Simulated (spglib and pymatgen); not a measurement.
# HfSi in Pnma

```cif
data_Hf4Si4
_chemical_formula_sum 'Hf4 Si4'
_space_group_name_H-M_alt 'Pnma'
_space_group_IT_number 62
_space_group_name_Hall '-P 2ac 2n'
_cell_length_a 6.86240
_cell_length_b 3.76823
_cell_length_c 5.22345
_cell_angle_alpha 90.000
_cell_angle_beta 90.000
_cell_angle_gamma 90.000
loop_
_atom_site_label
_atom_site_type_symbol
_atom_site_symmetry_multiplicity
_atom_site_Wyckoff_symbol
_atom_site_fract_x
_atom_site_fract_y
_atom_site_fract_z
_atom_site_occupancy
Hf1 Hf 4 c 0.17514 0.25000 0.12561 1
Si1 Si 4 c 0.04312 0.25000 0.63913 1
```

Problem. What layers does a cut along (010) meet, and what is the surface unit cell?

Solution. Surface mesh 5.223 Å × 6.862 Å, angle 90.0°, area 35.85 Å². The stacking repeats (up to a lateral shift) every 3.768 Å. Layers (atoms within 0.1 Å grouped), per mesh:

```tsv
layer	height (Å)	atoms	gap to next (Å)
1	0.00	Hf2 Si2	1.88
2	1.88	Hf2 Si2	1.88
```

Coordinates from mp-1042 of the Materials Project (computed, not measured). (spglib and pymatgen; tolerance 0.01 Å.)
